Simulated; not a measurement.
Co2Si:
```xyz
12
Lattice="4.8812 0.0000 0.0000 0.0000 3.7121 0.0000 0.0000 0.0000 7.0404" Properties=species:S:1:pos:R:3 pbc="T T T"
Co     4.0347     2.7841     3.9763
Co     0.8465     0.9280     3.0641
Co     3.2871     0.9280     0.4561
Co     1.5941     2.7841     6.5843
Co     2.6177     0.9280     5.0515
Co     2.2635     2.7841     1.9889
Co     4.7041     2.7841     1.5313
Co     0.1771     0.9280     5.5091
Si     0.9888     0.9280     0.7431
Si     3.8923     2.7841     6.2973
Si     1.4518     2.7841     4.2633
Si     3.4294     0.9280     2.7771
```
The run is spin-polarised; directions of the spins, atom by atom: ↑ ↑ ↑ ↑ ↑ ↑ ↑ ↑ 0 0 0 0.

Relaxed with PBE. Special points in fractions of this cell's reciprocal vectors: Γ (0.000, 0.000, 0.000); X (0.500, 0.000, 0.000); S (0.500, 0.500, 0.000); Y (0.000, 0.500, 0.000); Z (0.000, 0.000, 0.500); U (0.500, 0.000, 0.500); R (0.500, 0.500, 0.500); T (0.000, 0.500, 0.500).

Problem. List the band energies nearest the Fermi level at these points for PBE in a plane-wave PAW code.

Solution. In eV from the Fermi level; about four levels below and three above (degenerate sets whole), none deeper than 8.9 eV; points with the same levels are listed once.

```tsv
k	below	above
Γ ↑	-0.31 -0.22 -0.13 -0.09	0.34 0.72 1.57
X ↑	-0.32 -0.32 -0.11 -0.11	2.12 2.12 2.78 2.78
S ↑	-0.56 -0.56 -0.56 -0.56	0.14 0.14 0.14 0.14
Y ↑	-0.08 -0.08 -0.08 -0.08	1.67 1.67 2.13 2.13
Z ↑	-0.20 -0.20 -0.10 -0.10	0.45 0.45 1.11 1.11
U ↑	-0.41 -0.41 -0.10 -0.10	0.41 0.41 1.02 1.02
R ↑	-0.67 -0.67 -0.67 -0.67	0.18 0.18 0.18 0.18
T ↑	-0.45 -0.45 -0.14 -0.14	0.40 0.40 0.57 0.57
Γ ↓	-0.23 -0.23 -0.12 -0.01	0.26 0.36 0.37
X ↓	-0.23 -0.23 -0.07 -0.07	0.06 0.06 0.37 0.37
S ↓	-0.27 -0.27 -0.27 -0.27	0.52 0.52 0.52 0.52
Y ↓	-0.62 -0.62 -0.19 -0.19	0.35 0.35 0.36 0.36
Z ↓	-0.53 -0.53 -0.42 -0.42	0.04 0.04 0.19 0.19
U ↓	-0.18 -0.18 -0.15 -0.15	0.37 0.37 0.76 0.76
R ↓	-0.37 -0.37 -0.37 -0.37	0.58 0.58 0.58 0.58
T ↓	-0.57 -0.57 -0.09 -0.09	0.30 0.30 0.76 0.76
```

Space group Pnma. The cell was relaxed with PBE under the symmetry of its start. The final state is ferromagnetic, the only order run, not a proven ground state.

Potentials: the earlier of the program's two PAW sets.
